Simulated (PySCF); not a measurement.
A molecule has these computed properties:

| Property | Value |
|---|---|
| mean static polarisability (M06-2X/def2-TZVP, PySCF; gas phase, geometry B3LYP-D3(BJ)/def2-SVP) | 62.8 bohr³ |
| highest occupied level (PBE/def2-TZVP, PySCF; gas phase, geometry B3LYP-D3(BJ)/def2-SVP) | -4.95 eV |
| orbital gap (M06-2X/def2-TZVP, PySCF; gas phase, geometry B3LYP-D3(BJ)/def2-SVP) | 8.26 eV |
| mean static polarisability (PBE/def2-TZVP, PySCF; gas phase, geometry B3LYP-D3(BJ)/def2-SVP) | 66.0 bohr³ |
| dipole moment (PBE/def2-TZVP, PySCF; gas phase, geometry B3LYP-D3(BJ)/def2-SVP) | 0.95 D |
| dipole moment (M06-2X/def2-TZVP, PySCF; gas phase, geometry B3LYP-D3(BJ)/def2-SVP) | 1.02 D |
| orbital gap (PBE/def2-TZVP, PySCF; gas phase, geometry B3LYP-D3(BJ)/def2-SVP) | 4.05 eV |
| highest occupied level (M06-2X/def2-TZVP, PySCF; gas phase, geometry B3LYP-D3(BJ)/def2-SVP) | -7.34 eV |

Problem. To which candidate do these values belong?
A. C5H6O2 (SMILES C1=COC=COC1)
B. CH6BClGeO (SMILES CO[B](Cl)[GeH3])
C. C4H8Si2 (SMILES [SiH3]C1=CC=C[SiH2]1)
D. CH3AlBr2O (SMILES C[O][Al]([Br])[Br])

Solution. A, C5H6O2 (SMILES C1=COC=COC1). The others differ: C4H8Si2 (SMILES [SiH3]C1=CC=C[SiH2]1) has orbital gap 3.18 eV (PBE/def2-TZVP, PySCF; gas phase, geometry r2SCAN-D4/def2-SVP) and highest occupied level -6.00 eV (PBE/def2-TZVP, PySCF; gas phase, geometry r2SCAN-D4/def2-SVP); CH6BClGeO (SMILES CO[B](Cl)[GeH3]) has highest occupied level -6.81 eV (PBE/def2-TZVP, PySCF; gas phase, geometry PBE-D3(BJ)/def2-SVP) and orbital gap 4.89 eV (PBE/def2-TZVP, PySCF; gas phase, geometry PBE-D3(BJ)/def2-SVP); CH3AlBr2O (SMILES C[O][Al]([Br])[Br]) has highest occupied level -7.05 eV (PBE/def2-TZVP, PySCF; gas phase, geometry PBE0-D3(BJ)/def2-SVP) and orbital gap 5.10 eV (PBE/def2-TZVP, PySCF; gas phase, geometry PBE0-D3(BJ)/def2-SVP).
